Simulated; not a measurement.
PaSn3 (TiAl3-type structure)

The computed numbers are results of PBE, scalar-relativistic (collinear spin) in a plane-wave PAW code at 420 eV, 10×10×10 k-mesh, Gaussian smearing of 0.05 eV. The datasets are the program's generated set soft_2.

```
Pa Sn
1.0
    -2.23303    2.23303    5.14640
     2.23303   -2.23303    5.14640
     2.23303    2.23303   -5.14640
Pa Sn
1 3
Direct
  0.00000 0.00000 0.00000
  0.50000 0.50000 0.00000
  0.75000 0.25000 0.50000
  0.25000 0.75000 0.50000
```

The start was a prototype's sites filled with these elements, not a measured cell.

Magnetic state: non-magnetic, site spin moments none.

The cell above was scaled in volume, and shape and atoms were relaxed at each volume within its symmetry. Energies are counted from the cell above.

Cell and atoms are those of this level's equilibrium.

```
V (Å³/atom)  ΔE (meV/atom)  P (GPa)
      24.64            9.9      3.3
      25.15            2.3      1.5
      25.66            0.0     -0.1
      26.18            2.5     -1.5
      26.69            9.3     -2.7
      27.46           26.4     -4.3
```

(1) What do the points give for the equilibrium volume, the bulk modulus and its pressure derivative (third-order Birch–Murnaghan)?

Answer:

(1) V0 = 25.64 Å³/atom, B0 = 75 GPa, B0′ = 5.1.

B0·V0 = 75.2 GPa × 25.64 Å³ = 12.03 eV/atom sets the scale: near the minimum ΔE ≈ ½ B0 V0 x², with x = V/V0 − 1, and a pressure of 0.8 GPa squeezes the volume by about 1 %. At the ends of the curve: x = −3.9 % predicts 9.2 meV/atom and the run gives 9.9; x = +7.1 % predicts 30.3 meV/atom and the run gives 26.4. The curve is steeper than the parabola on the compressed side and flatter on the expanded side: the bulk modulus rises with pressure.

These numbers lack spin–orbit coupling. The starting moments died out; a magnetic state reached from other starts isn't excluded. The run is a metal.

Timing: 6 of the runs behind this (inputs of 4 atoms) needed 2.8 to 4.1 min of wall time each (median 3 min), on 2 threads (processor not recorded). The program was a development build.
